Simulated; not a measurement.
The relaxed structure here is a generated cell of YCl: the first start was made by a random draw of sites in a space group, and the end was not matched to a known phase here, so it may be hypothetical.

The end point of a relaxation of YCl. Computed with PBE (plane waves to 420 eV, PAW, scalar-relativistic).

```
CELL_PARAMETERS angstrom
      1.76491    -5.01078     0.00000
      1.76491     5.01078     0.00000
      0.00000     0.00000     6.79497
ATOMIC_POSITIONS crystal
  Cl 0.50000 0.50000 0.50000
  Cl 0.50000 0.50000 0.00000
  Y  0.00000 0.50000 0.50000
  Y  0.50000 0.00000 0.00000
```

Q: Find the space group and the Wyckoff positions (tolerance 0.01 Å).

A: Space group Cccm (No. 66); a = 3.5298 Å, b = 10.0216 Å, c = 6.7950 Å, α = β = γ = 90.00°

| atom | site | symmetry | x | y | z |
|---|---|---|---|---|---|
| Cl | 4d | ..2/m | 0.0000 | 0.5000 | 0.0000 |
| Y | 4e | ..2/m | 0.2500 | 0.2500 | 0.0000 |

Q: Give the shortest distances between elements (the closest pairs, up to four, under 3.6 Å).

A: Cl–Y 2.66 Å; Cl–Cl 3.40 Å; Y–Y 3.53 Å.

- Volume per atom = 30.05 Å³
- Band gap = no gap (metallic)
- Density of states at the Fermi level = about 0.45 states/eV/atom (0.05 eV Fermi–Dirac broadening, 14×14×7 k-mesh)

No spin polarisation in the result. The d or f electrons are treated with no Hubbard U.

The run could not lose the symmetry of its start: the end is stationary, and may be a saddle point rather than a minimum.

All atoms sit on sites fixed by symmetry, so only the cell could relax.
